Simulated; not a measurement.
Ra3Sn (antiAuCu3 structure)

The computed numbers are results of LDA, scalar-relativistic (no spin polarisation) in a plane-wave PAW code at 600 eV, 6×6×6 k-mesh, Gaussian smearing of 0.05 eV. The datasets are the program's generated set soft_2.

```
Ra Sn
1.0
     5.64883    0.00000    0.00000
     0.00000    5.64883    0.00000
     0.00000    0.00000    5.64883
Ra Sn
3 1
Cartesian
  0.0000 2.8244 2.8244
  2.8244 2.8244 0.0000
  2.8244 0.0000 2.8244
  0.0000 0.0000 0.0000
```

The cell came from substitution into a structure type; no database entry of this phase was matched, which doesn't show that none exists.

At this volume the pressure is -0.81 GPa; it isn't quite the equilibrium of this level of theory.

Path: Γ–X–M–Γ–R–X | R–M, with Γ = (0.000, 0.000, 0.000), X = (0.000, 0.500, 0.000), M = (0.500, 0.500, 0.000), R = (0.500, 0.500, 0.500) in reciprocal vectors of the calculation's cell.

Problem. Is it a metal or an insulator, and if it has a gap, where are the band edges on this path?

Solution. A metal: bands cross the Fermi level.

Levels between -6 and 2 eV from the Fermi level at the path's named points:
```tsv
point	below E_F (eV)	above E_F (eV)
Γ	-2.36 -0.37 -0.37	0.05 0.05 0.05 0.23 0.23 0.23 1.09
X	-2.52 -0.68 -0.68 -0.66	0.43 1.27 1.41
M	-1.49 -1.49 -1.22	0.58 0.64 0.64 1.52 1.91
R	-0.88 -0.88 -0.88 -0.18 -0.18 -0.18
```

These numbers lack spin–orbit coupling.

Cost: the LDA single point behind this (4 atoms in its input) took 34 s of wall time on 4 threads (processor not recorded). The program was a development build.
